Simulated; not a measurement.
Na2CO3:
```
CELL_PARAMETERS angstrom
      4.40548     2.63783     0.00000
     -4.40548     2.63783     0.00000
     -1.34630     0.00000     5.79690
ATOMIC_POSITIONS crystal
  Na 0.66889 0.33111 0.74016
  Na 0.33111 0.66889 0.25984
  Na 0.00000 0.00000 0.00000
  Na 0.00000 0.00000 0.50000
  C  0.33620 0.66380 0.75061
  C  0.66380 0.33620 0.24939
  O  0.21263 0.78737 0.83147
  O  0.78737 0.21263 0.16853
  O  0.81240 0.60915 0.29125
  O  0.18760 0.39085 0.70875
  O  0.60915 0.81240 0.70875
  O  0.39085 0.18760 0.29125
```

Relaxed with r²SCAN.

Give charges and volumes of the independent atoms from Bader basins, the unnamed program at the r²SCAN level (PAW).



```tsv
atom	Bader charge (e)	Bader volume (Å³)
Na1	+0.90	8.8
Na3	+0.89	7.7
Na4	+0.89	7.5
C5	+2.33	3.3
O7	-1.37	16.0
O9	-1.37	15.8
```

Space group C2/m. The first step of the workflow began from a Materials Project structure, measured or hypothetical; the Crystallography Open Database files this formula in space group No. 12, but the cells were not matched. Its standing as an ambient phase is unchecked. The r²SCAN relaxation kept the symmetry of its start; whether a distortion lowers the energy is not shown.

Potentials: the later of the program's two PAW sets.
